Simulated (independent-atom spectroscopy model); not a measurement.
**Electron backscattering and penetration of Ba₂NiWO₆**

Material: Ba₂NiWO₆, density 7.763 g/cm³ (from a cell in the Crystallography Open Database). Monte Carlo simulation with 6000 electron tracks, free-atom Dirac elastic cross sections and the Joy-Luo stopping power; no straggling, secondaries or channelling.

Beam tilt 0° from the normal.

```
beam (keV)  backscatter coefficient  mean exit energy / beam energy  depth holding 99 % of tracks (nm)  median deposition depth (nm)  radius holding 90 % of exits (nm)
         2                     0.34                            0.70                                 39                            12                                 17
         5                     0.34                            0.72                                140                            43                                 68
        15                     0.37                            0.73                                760                           230                                410
```

Run: 0.61 s of CPU time on 1 thread of Intel(R) Xeon(R) Processor @ 2.60GHz (shared host), peak memory 0.87 GiB.
